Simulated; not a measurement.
# CrO2 and its competing phases

The calculation used an electronic-structure code, DFT PBE, scalar-relativistic, plane waves, PAW. All cells share a 420 eV cutoff and Γ-centred k meshes spaced at most about 0.3 Å⁻¹ (about 0.25 or finer for metals, 2π included). Spin is collinear.

The zero of energy is the elements' standard structures at the same level (O₂ as a molecule); no fitted shifts are applied.

These are static total energies at zero pressure. In such compounds of Cr a zero gap at this level may well be an artefact, since no Hubbard U is applied. The magnetic state reached may not be the lowest.

The competitors are the elements and 6 reference phases of this chemical system (from databases or known types: Cr2O3, Cr2O5, Cr3O8, Cr5O12, CrO2, CrO3), relaxed at the same level; some compounds that the Crystallography Open Database lists (Cr3O) aren't among them, so the margin is a lower bound.

The candidate was reached from: MnO2 type, changed on relaxing. The sheet is periodic along a and b; c holds vacuum.

```
CELL_PARAMETERS angstrom
2.89102 -0.11097 0.00000
-1.34954 2.55923 0.00000
0.00000 0.00000 28.53791
ATOMIC_POSITIONS crystal
Cr 0.50000 0.00000 0.29785
O 0.16666 0.33333 0.26461
O 0.83334 0.66666 0.33109
```

**Question.** Where does it stand against these competitors?

**Answer.** Not the lowest form: another structure of the same formula lies lower. Its formation energy is -1.744 eV/atom. The lowest competing phase at this composition is this:

| phase | space group | source | share of atoms | ΔE_f (eV/atom) |
| --- | --- | --- | --- | --- |
| CrO2 | P4_2/mnm (No. 136) | Materials Project | 1.0000 | -1.904 |

The candidate lies 160 meV/atom above this phase. Its margin to the true hull is at least that. The rivals are bulk phases, so the margin includes the cost of making a free sheet. Whether it is a true minimum wasn't tested by phonons. It carries parallel moments up to 1.7 μB.
